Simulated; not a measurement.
Relaxed candidate structures of Nb$_{2}$O$_{5}$:

A. C2 (No. 5), mS14; a = 5.960 Å, b = 5.089 Å, c = 5.742 Å, α = γ = 90.00°, β = 117.74°; Nb 4c (0.191, 0.043, 0.293); O 2b (0.500, 0.777, 0.500); O 4c (0.072, 0.710, 0.349); O 4c (0.323, 0.565, 0.040)

B. C2/c (No. 15), mS28; a = 12.7870 Å, b = 4.8865 Å, c = 5.5517 Å, α = 90.00°, β = 104.36°, γ = 90.00°; Nb 8f (0.359, 0.259, 0.245); O 8f (0.206, 0.070, 0.128); O 4e (0.000, 0.106, 0.750); O 8f (0.389, 0.052, 0.523)

### Question
Put the candidates in order of energy per atom, lowest first, for PBEsol (plane waves to 420 eV, PAW, scalar-relativistic).

### Answer
B (reference, the lowest of the structures calculated here), A (+314 meV/atom)

### Question
Give each candidate's band gap.

### Answer
No candidate is metallic. A: 1.89 eV (no spin-orbit coupling); B: 2.61 eV (no spin-orbit coupling).

Each run could gain symmetry but not lose that of its start, so entries can be saddle points.  Static energies at zero pressure. No spin polarisation in the result.
